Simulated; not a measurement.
A starting guess for CdS:

```xyz
2
Lattice="0.0000 2.6345 2.6345 2.6345 0.0000 2.6345 2.6345 2.6345 0.0000" Properties=species:S:1:pos:R:3 pbc="T T T"
S      0.0000     0.0000     0.0000
Cd     2.6345     2.6345     2.6345
```

Question: What pressure does r²SCAN (plane waves, PAW) find here?

Answer: 10.8 GPa.

Question: Cell and atoms are relaxed under the start's symmetry. What changes?

Answer: The volume grows by 10.9 % and the energy changes by -61 meV/atom; space group Fm-3m. Structure at the end of this first relaxation, on a coarse k-mesh:
```xyz
2
Lattice="0.0000 2.7267 2.7267 2.7267 0.0000 2.7267 2.7267 2.7267 0.0000" Properties=species:S:1:pos:R:3 pbc="T T T"
S      0.0000     0.0000     0.0000
Cd     2.7267     2.7267     2.7267
```

This is a known high-pressure phase of the composition, computed here at zero pressure and temperature. The r²SCAN relaxation kept the symmetry of its start; whether a distortion lowers the energy is not shown.

Potentials: the later of the program's two PAW sets.
